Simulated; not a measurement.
AgI:
```xyz
4
Lattice="4.6506 0.0000 0.0000 -2.3253 4.0276 0.0000 0.0000 0.0000 7.5973" Properties=species:S:1:pos:R:3 pbc="T T T"
I      0.0000     2.6851     0.0194
I      2.3253     1.3425     3.8180
Ag     0.0000     2.6851     4.7669
Ag     2.3253     1.3425     0.9683
```

Relaxed with r²SCAN.

### Question
Give the optical modes at the zone centre with their infrared and Raman activity from DFPT, r²SCAN (plane waves, PAW).

### Answer
Transverse frequencies, without the LO–TO term; a row sums one degenerate level.

| ω (cm⁻¹) | degeneracy | IR ((D/Å)²/amu) | Raman (Å⁴/amu) | activity | symmetry |
|---|---|---|---|---|---|
| 18 | 2 | 0.00 | 0.34 | Raman | E2 |
| 73 | 1 | 0.00 | 0 | silent | B1 |
| 96 | 1 | 1.21 | 40 | IR+Raman | A1 |
| 97 | 2 | 2.27 | 23 | IR+Raman | E1 |
| 103 | 2 | 0.00 | 48 | Raman | E2 |
| 116 | 1 | 0.00 | 0 | silent | B1 |

### Question
How high does the top mode go among those that the LO–TO term moves?

### Answer
116 cm⁻¹ for q along x, 116 cm⁻¹ for q along y, 116 cm⁻¹ for q along z.

Space group P6_3mc (wurtzite). The cell was relaxed with r²SCAN under the symmetry of its start; of distortions, only those at the zone centre were tested. The run is not spin-polarised. Spin–orbit coupling is left out wherever it is not named.

Potentials: the later of the program's two PAW sets.
